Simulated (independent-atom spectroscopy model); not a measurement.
## X-ray reflectivity of InP / GaN

Calculated: specular X-ray reflectivity by Parratt recursion with Névot-Croce roughness and Henke factors; no beam divergence or background; θ is the grazing angle of incidence, not 2θ. Photon energy 6930.3 eV; layers from the top.

```
layer  density (g/cm³)  thickness (nm)  roughness of its top (nm)
  InP             4.71            4.83                       0.84
  GaN             6.15       substrate                       0.58
```

```
θ (°)  log₁₀ R
  0.1    -0.02
 0.15    -0.04
  0.2    -0.05
 0.25    -0.07
  0.3    -0.10
 0.35    -0.15
  0.4    -0.59
 0.45    -1.45
  0.5    -2.00
 0.55    -2.41
  0.6    -2.63
 0.65    -2.72
  0.7    -2.75
 0.75    -2.77
  0.8    -2.81
 0.85    -2.87
  0.9    -2.94
 0.95    -3.03
    1    -3.13
 1.05    -3.25
  1.1    -3.38
 1.15    -3.53
  1.2    -3.70
 1.25    -3.88
  1.3    -4.09
 1.35    -4.33
  1.4    -4.60
 1.45    -4.93
  1.5    -5.30
 1.55    -5.69
  1.6    -5.88
 1.65    -5.75
  1.7    -5.59
 1.75    -5.47
  1.8    -5.41
 1.85    -5.39
  1.9    -5.40
 1.95    -5.44
    2    -5.51
 2.05    -5.59
```

The reflectivity stays below one half from 0.4° on. Away from its ends the grid shows 1 minimum deeper than 0.02 in log₁₀ R, and log₁₀ R is -5.6 at 2.05°.
